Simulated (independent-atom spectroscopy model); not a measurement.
Simulated ion backscattering from a thin film (Rutherford cross sections with L'Ecuyer screening, mean atomic weights, no energy loss or resonances); ideal resolution, and atoms about as light as the ion give no peak. Conditions: 3 MeV ⁷Li ions, scattering angle 160°.

Q: Which composition gives this spectrum?

```csv
energy (keV),relative intensity
947,14.1
2060,5.0
2470,100.0
```

In this model the signal per atom, relative to the largest, is 0.0369 for the peak at 947, 0.302 for the peak at 2060, 1.00 for the peak at 2470.

A. Ce₆Mg₂₃Ge
B. Ce₂MgGe₂
C. Ce₄Mg₇Ge₆
D. Ce₅Mg₈Ge₈

A: A. Assignments: 947 Mg, 2060 Ge, 2470 Ce. Intensity over signal per atom gives Mg 14.1/0.0369 ≈ 380, Ge 5.0/0.302 ≈ 17, Ce 100.0/1.00 ≈ 100, in the ratio 23 : 1 : 6.
